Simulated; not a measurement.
## Sb2Pd: relaxation

Input:

```yaml
crystal:
  lattice:
    - [6.497967, 0.0, 0.0]
    - [0.0, 6.497967, 0.0]
    - [0.0, 0.0, 6.497967]
  atoms:
    - { symbol: Pd, position: [0.0, 0.0, 0.0] }
    - { symbol: Pd, position: [0.5, 0.0, 0.5] }
    - { symbol: Pd, position: [0.5, 0.5, 0.0] }
    - { symbol: Pd, position: [0.0, 0.5, 0.5] }
    - { symbol: Sb, position: [0.38317, 0.38317, 0.38317] }
    - { symbol: Sb, position: [0.11683, 0.61683, 0.88317] }
    - { symbol: Sb, position: [0.88317, 0.11683, 0.61683] }
    - { symbol: Sb, position: [0.61683, 0.88317, 0.11683] }
    - { symbol: Sb, position: [0.61683, 0.61683, 0.61683] }
    - { symbol: Sb, position: [0.88317, 0.38317, 0.11683] }
    - { symbol: Sb, position: [0.11683, 0.88317, 0.38317] }
    - { symbol: Sb, position: [0.38317, 0.11683, 0.88317] }
  symmetry: { tolerance: 0.0003 }
kpoints:
  mp_grid: { grid: [4, 4, 4], shift: [0, 0, 0] }
magnetization:
  spin_polarized: false
scf:
  occupations: { method: fermi_dirac, width: 0.05 }
  lower_state_search: "off"
hamiltonian:
  pseudopotentials: { kind: paw }
  xc: r2scan
basis:
  ecutwfc: 500
  fft_grid_basis: typed
relax:
  max_steps: 60
  cell: { p_target: 0.0 }
  f_tol: 0.03
output:
  forces: true
  stress: true
  eigenvalues: true
  bader: true
  populations: true
  elf: true
  write_potential: true
  volumetric_format: npy
  dos:
    e_range: [-12, 8]
    de: 0.05
    projected: { site_lists: { Pd: [Pd], Sb: [Sb] } }
  write_density: true
checkpoint:
  read: saved_state
```

Launch command:

```bash
dft run input.yaml --threads 2 --pin off --max-ram 2560MiB --backend cpu --events-out ev --progress --plain --runs-dir out
```

Origin of the cell: a known structure type with other elements, at an estimated volume, so it need not be a known compound.

The saved state is a converged single point of the same cell.

Steps («new basis» is an SCF on plane waves selected anew at the same cell):

| step | ΔF (meV/atom) | max force component (eV/Å) | P (GPa) | volume (Å³) | SCF iterations | step was |
| --- | --- | --- | --- | --- | --- | --- |
| 1 | 0.0 | 1.094 | 2.99 | 274.37 | 6 | accepted |
| 2 | -29.6 | 0.460 | -1.50 | 281.94 | 8 | accepted |
| 3 | -54.9 | 0.222 | -0.37 | 278.47 | 7 | accepted |
| 4 | -57.6 | 0.159 | -0.24 | 279.09 | 7 | accepted |
| 5 | -59.7 | 0.002 | 0.02 | 277.82 | 6 | accepted |
| 6 | -59.8 | 0.002 | 0.02 | 277.82 | 6 | new basis |

Step 1, with forces in eV/Å:

```xyz
12
Lattice="6.498 0.000 0.000 0.000 6.498 0.000 0.000 0.000 6.498" Properties=species:S:1:pos:R:3:forces:R:3 pbc="T T T" step=1
Pd    0.000    0.000    0.000    0.000    0.000    0.000
Pd    3.249    0.000    3.249    0.000    0.000    0.000
Pd    3.249    3.249    0.000    0.000    0.000    0.000
Pd    0.000    3.249    3.249    0.000    0.000    0.000
Sb    2.490    2.490    2.490   -1.094   -1.094   -1.094
Sb    0.759    4.008    5.739    1.094    1.094   -1.094
Sb    5.739    0.759    4.008   -1.094    1.094    1.094
Sb    4.008    5.739    0.759    1.094   -1.094    1.094
Sb    4.008    4.008    4.008    1.094    1.094    1.094
Sb    5.739    2.490    0.759   -1.094   -1.094    1.094
Sb    0.759    5.739    2.490    1.094   -1.094   -1.094
Sb    2.490    0.759    5.739   -1.094    1.094   -1.094
```

Step 2, with forces in eV/Å:

```xyz
12
Lattice="6.557 0.000 0.000 0.000 6.557 0.000 0.000 0.000 6.557" Properties=species:S:1:pos:R:3:forces:R:3 pbc="T T T" step=2
Pd    0.000    0.000    0.000    0.000    0.000    0.000
Pd    3.279    0.000    3.279    0.000    0.000    0.000
Pd    3.279    3.279    0.000    0.000    0.000    0.000
Pd    0.000    3.279    3.279    0.000    0.000    0.000
Sb    2.399    2.399    2.399    0.460    0.460    0.460
Sb    0.880    4.158    5.677   -0.460   -0.460    0.460
Sb    5.677    0.880    4.158    0.460   -0.460   -0.460
Sb    4.158    5.677    0.880   -0.460    0.460   -0.460
Sb    4.158    4.158    4.158   -0.460   -0.460   -0.460
Sb    5.677    2.399    0.880    0.460    0.460   -0.460
Sb    0.880    5.677    2.399   -0.460    0.460    0.460
Sb    2.399    0.880    5.677    0.460   -0.460    0.460
```

Step 3, with forces in eV/Å:

```xyz
12
Lattice="6.530 0.000 0.000 0.000 6.530 0.000 0.000 0.000 6.530" Properties=species:S:1:pos:R:3:forces:R:3 pbc="T T T" step=3
Pd    0.000    0.000    0.000    0.000    0.000    0.000
Pd    3.265    0.000    3.265    0.000    0.000    0.000
Pd    3.265    3.265    0.000    0.000    0.000    0.000
Pd    0.000    3.265    3.265    0.000    0.000    0.000
Sb    2.422    2.422    2.422    0.222    0.222    0.222
Sb    0.843    4.108    5.687   -0.222   -0.222    0.222
Sb    5.687    0.843    4.108    0.222   -0.222   -0.222
Sb    4.108    5.687    0.843   -0.222    0.222   -0.222
Sb    4.108    4.108    4.108   -0.222   -0.222   -0.222
Sb    5.687    2.422    0.843    0.222    0.222   -0.222
Sb    0.843    5.687    2.422   -0.222    0.222    0.222
Sb    2.422    0.843    5.687    0.222   -0.222    0.222
```

Step 4, with forces in eV/Å:

```xyz
12
Lattice="6.535 0.000 0.000 0.000 6.535 0.000 0.000 0.000 6.535" Properties=species:S:1:pos:R:3:forces:R:3 pbc="T T T" step=4
Pd    0.000    0.000    0.000    0.000    0.000    0.000
Pd    3.268    0.000    3.268    0.000    0.000    0.000
Pd    3.268    3.268    0.000    0.000    0.000    0.000
Pd    0.000    3.268    3.268    0.000    0.000    0.000
Sb    2.457    2.457    2.457   -0.159   -0.159   -0.159
Sb    0.811    4.078    5.724    0.159    0.159   -0.159
Sb    5.724    0.811    4.078   -0.159    0.159    0.159
Sb    4.078    5.724    0.811    0.159   -0.159    0.159
Sb    4.078    4.078    4.078    0.159    0.159    0.159
Sb    5.724    2.457    0.811   -0.159   -0.159    0.159
Sb    0.811    5.724    2.457    0.159   -0.159   -0.159
Sb    2.457    0.811    5.724   -0.159    0.159   -0.159
```

Step 6, with forces in eV/Å:

```xyz
12
Lattice="6.525 0.000 0.000 0.000 6.525 0.000 0.000 0.000 6.525" Properties=species:S:1:pos:R:3:forces:R:3 pbc="T T T" step=6
Pd    0.000    0.000    0.000    0.000    0.000    0.000
Pd    3.263    0.000    3.263    0.000    0.000    0.000
Pd    3.263    3.263    0.000    0.000    0.000    0.000
Pd    0.000    3.263    3.263    0.000    0.000    0.000
Sb    2.441    2.441    2.441   -0.002   -0.002   -0.002
Sb    0.822    4.085    5.703    0.002    0.002   -0.002
Sb    5.703    0.822    4.085   -0.002    0.002    0.002
Sb    4.085    5.703    0.822    0.002   -0.002    0.002
Sb    4.085    4.085    4.085    0.002    0.002    0.002
Sb    5.703    2.441    0.822   -0.002   -0.002    0.002
Sb    0.822    5.703    2.441    0.002   -0.002   -0.002
Sb    2.441    0.822    5.703   -0.002    0.002   -0.002
```

```yaml
Free_energy_lowered_by: 59.8 meV/atom
Volume_change: 1.26 %
Final_pressure: 0.02 GPa
Relaxation_steps_listed: 6
```

Caveats: no spin-orbit coupling, though heavy elements are present; the relaxation held the start's symmetry, so the end may be a saddle point.

The run took 3 min on 2 threads of Arm Neoverse V2, on a shared host, peak memory 1.3 GiB, from a saved density.
